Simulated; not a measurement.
SrIF:
```xyz
6
Lattice="4.2457 0.0000 0.0000 0.0000 4.2457 0.0000 0.0000 0.0000 9.0034" Properties=species:S:1:pos:R:3 pbc="T T T"
Sr     2.1228     0.0000     1.3304
Sr     0.0000     2.1228     7.6730
I      2.1228     0.0000     6.0589
I      0.0000     2.1228     2.9445
F      2.1228     2.1228     0.0000
F      0.0000     0.0000     0.0000
```

Relaxed with r²SCAN+D4.

Give charges and volumes of the independent atoms from Bader basins, DFT-r²SCAN+D4 with PAW potentials.



```tsv
atom	Bader charge (e)	Bader volume (Å³)
Sr1	+1.64	18.0
I3	-0.77	48.8
F5	-0.87	14.3
```

Space group P4/nmm. The first step of the workflow began from a Materials Project structure, measured or hypothetical; the Crystallography Open Database copy checked does not list it. Its standing as an ambient phase is unchecked. The r²SCAN+D4 relaxation kept the symmetry of its start; its stability against distortions is not shown here. Scalar-relativistic: spin–orbit coupling is off unless named, which matters more the heavier the elements.

Potentials: the later of the program's two PAW sets.
